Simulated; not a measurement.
An input:

Input:
```yaml
crystal:
  lattice:
    - [-1.9863753069, 1.9863753069, 1.9863753069]
    - [1.9863753069, -1.9863753069, 1.9863753069]
    - [1.9863753069, 1.9863753069, -1.9863753069]
  atoms:
    - { symbol: Y, position: [0.0, 0.0, 0.0] }
kpoints:
  mp_grid: { grid: [14, 14, 14] }
  band_path:
    path:
      - [[0.0, 0.0, 0.0], [0.5, -0.5, 0.5], [0.0, 0.0, 0.5], [0.0, 0.0, 0.0], [0.25, 0.25, 0.25], [0.5, -0.5, 0.5]]  # Γ-H-N-Γ-P-H
      - [[0.25, 0.25, 0.25], [0.0, 0.0, 0.5]]  # P-N
    npoints: 18
basis: { xc_grid: 2 }
hamiltonian:
  xc: pbesol
  pseudopotentials: { paw: { folder: ./paw }, kind: paw }
scf:
  n_extra_bands: 8
  convergence: { dr2_threshold: 0.0000000001 }
  occupations: { method: gaussian, width: 0.1 }
checkpoint: { write: metal.run }
output:
  forces: true
  stress: true
  eigenvalues: true
  cutoff_correction: 700 eV
  dos:
    e_range: [-15.0, 12.0]
    de: 0.05
    nscf_kmesh: { grid: [22, 22, 22] }
    projected: { site_lists: { cell: [Y] } }
```

Q: How many symmetry operations and irreducible k-points will the run report?

A: 48 operations, 104 of 2744 k-points.

Q: With a cutoff of 420 eV, how many plane waves at Γ?

A: 627.

It took about 8 core-seconds (a rough figure) on shared server cores.

Space group Im-3m (bcc (W type)). The start of the workflow was typed in or built on a structure type; neither database checked (COD, Materials Project) lists it. It is not the phase usual at ambient conditions (space group No. 194). The PBEsol relaxation kept the symmetry of its start. At this level the phase is dynamically unstable (imaginary phonons). The run is not spin-polarised.

Potentials: the earlier of the program's two PAW sets. The files were generated under PBE; for other functionals the program regenerates the frozen cores, and for LDA and PBEsol the local potential too.

The program is a plane-wave DFT code.
